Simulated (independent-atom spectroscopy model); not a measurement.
**Ion backscattering of NaCaVO₄**

Material: NaCaVO₄, density 3.06 g/cm³ (from a cell in the Crystallography Open Database). Calculated for a thin film: kinematic factor at the mean atomic weight, Rutherford cross section in the laboratory frame with L'Ecuyer screening, area = atoms × cross section. Energy loss, isotope splitting and nuclear resonances are left out, resolution is ideal, and atoms about as light as the ion give no peak.

Conditions: 0.2 MeV ¹H ions, scattering angle 160°.

```
energy (keV)  assignment  relative intensity  kinematic factor  cross section (b/sr)
       156.6           O                48.7            0.7830                  2.18
       168.7          Na                23.0            0.8436                  4.13
       181.4          Ca                75.8            0.9071                  13.6
       185.2           V               100.0            0.9262                  17.9
```
